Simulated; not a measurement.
Starting cell, YPd2Si2 (space group I4/mmm):

```yaml
crystal:
  lattice:
    - [-2.04803, 2.04803, 4.95527]
    - [2.04803, -2.04803, 4.95527]
    - [2.04803, 2.04803, -4.95527]
  atoms:
    - { symbol: Y, position: [0.00000, 0.00000, 0.00000] }
    - { symbol: Si, position: [0.61688, 0.61688, 0.00000] }
    - { symbol: Si, position: [0.38312, 0.38312, 0.00000] }
    - { symbol: Pd, position: [0.75000, 0.25000, 0.50000] }
    - { symbol: Pd, position: [0.25000, 0.75000, 0.50000] }
```

In each cell atom 3 (Si, nearest neighbour Si at 2.317 Å; its periodic images, 4.1 Å or more away, move with it) moves by s·(0.000, 0.000, 1.000) (along Cartesian z), the rest being held.

All values below come from PBEsol (plane waves to 420 eV, PAW, scalar-relativistic). k mesh 13×13×13 (Γ-centred), Fermi-Dirac smearing 0.05 eV. Energies are smeared free energies. Left out: 1 of 11 points, with atoms too close for the PAW data. With partly filled bands, energies and forces of such displacements shift with the k mesh and the smearing. YPd2Si2 is run without spin polarisation. YPd2Si2 was relaxed with its symmetry unable to fall. ΔE is measured from the undisplaced structure. The last digit holds for this mesh only.

```
s (Å)   ΔE (meV/cell)
------  -------------
-0.690         2422.5
-0.552         1641.7
-0.414          973.8
-0.276       withheld
-0.138          121.6
0.000             0.0
0.138           146.9
0.276           659.8
0.414          1714.6
0.552          3604.0
```

Problem. Fit a polynomial form (powers 2, 3, 4) to the given rows and predict ΔE at s = -0.276.

Solution. Least squares on the 9 given rows: ΔE = (7302)·s² + (5836)·s³ + (3906)·s⁴, in meV/cell with s in Å; root-mean-square residual 32.68 meV/cell. At -0.276 the fit gives 456.2 meV/cell; the calculation gives 456.9 meV/cell, so the interpolation is off by -0.7 (-0.2 %). The quadratic term alone would give 556.2 meV/cell.

(For displaced atoms, the force is minus the slope of the energy, and its curvature is a force constant, which sets phonon frequencies.)
